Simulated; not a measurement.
# KMnAg₃C₆N₆ — field gradients at the nuclei

The cell is a measured structure from the Crystallography Open Database (COD), ions relaxed with PBE at fixed cell.

```cif
data_KMnAg3C6N6
_symmetry_space_group_name_H-M 'P312'
_symmetry_Int_Tables_number 149
_cell_length_a 6.9219
_cell_length_b 6.9219
_cell_length_c 8.1465
_cell_angle_alpha 90.000
_cell_angle_beta 90.000
_cell_angle_gamma 120.000
loop_
_atom_site_label
_atom_site_type_symbol
_atom_site_symmetry_multiplicity
_atom_site_Wyckoff_symbol
_atom_site_fract_x
_atom_site_fract_y
_atom_site_fract_z
K K 1 e 0.6667 0.3333 0.0000
Mn Mn 1 a 0.0000 0.0000 0.0000
Ag Ag 3 k 0.4922 0.9843 0.5000
C C 6 l 0.3419 0.9934 0.2860
N N 6 l 0.2569 0.0039 0.1649
```

One atom of each set is listed.

Method: Kohn–Sham DFT, r2SCAN, plane waves and PAW, scalar-relativistic, collinear spin, 500 eV cutoff, Γ-centred 6×6×4 k-points, Fermi–Dirac smearing 0.05 eV. Start moments as typed (μB): 4 on each Mn, none on the rest.

Conventions: |V_zz| ≥ |V_yy| ≥ |V_xx|, η = (V_xx − V_yy)/V_zz, C_Q = eQV_zz/h.

K-39: I = 3/2, Q = 60.30 mb; ⁵⁵Mn: I = 5/2, Q = 330.0 mb; ¹⁴N: I = 1, Q = 20.44 mb. Nuclear quadrupole moments: year-2017 set (Pyykkö).

| site | atoms | first shell | V_zz (10²¹ V/m²) | η | C_Q (MHz) |
| --- | --- | --- | --- | --- | --- |
| K | 1 | 6 N at 2.93 Å | 0.81 | 0.00 | 1.19 |
| Mn | 1 | 6 N at 2.22 Å | -0.25 | 0.00 | -2.03 |
| Ag | 3 | 2 C at 2.05 Å, angle 177°; also 2 N at 3.22 Å | -32.9 | 0.04 | – |
| C | 6 | 1 N at 1.17 Å, 1 Ag at 2.05 Å, angle 178°; also 1 K at 3.28 Å, 1 Mn at 3.34 Å | -6.14 | 0.04 | – |
| N | 6 | 1 C at 1.17 Å, 1 Mn at 2.22 Å, angle 159°; also 1 K at 2.93 Å, 1 Ag at 3.22 Å | -6.85 | 0.04 | -3.39 |

An axis of threefold or higher order runs through K and Mn, so V_zz lies along it and η is zero. At Ag V_zz points along the line of its two bonds (within 1°). At C V_zz points along the shorter of its two bonds, to N (within 2°). At N V_zz points along the shorter of its two bonds, to C (within 2°).

Ag, C have no stable isotope with a ground-state quadrupole moment in the table, so no C_Q is given.

The largest force is 0.9 eV/Å, so the atoms aren't at the calculated equilibrium and relaxing them would move these values. The program didn't check the stability of this electronic state in full, so a lower one may lie near. Without spin–orbit coupling (the program notes it for Ag) the gradients can shift by some per cent, and by up to a factor of two, as the program warns. The database entry as given showed forces above 3 eV/Å or a pressure above 30 GPa, though relaxing it moves no atom far. All moments are parallel here, as the start or the cell imposes; many such compounds order antiparallel, where fields and spin densities carried over to other atoms largely cancel. The magnetic order is the one that the run reached from its start moments, not necessarily the measured one.

The run took 5 min of wall time (9.9 min of CPU time) and 2.1 GiB at its peak, on 2 threads of Arm Neoverse V1 (aarch64; 8 cores open to the job, memory cap 5.0 GiB, no GPU), a shared host with a load of 0.4 a core.
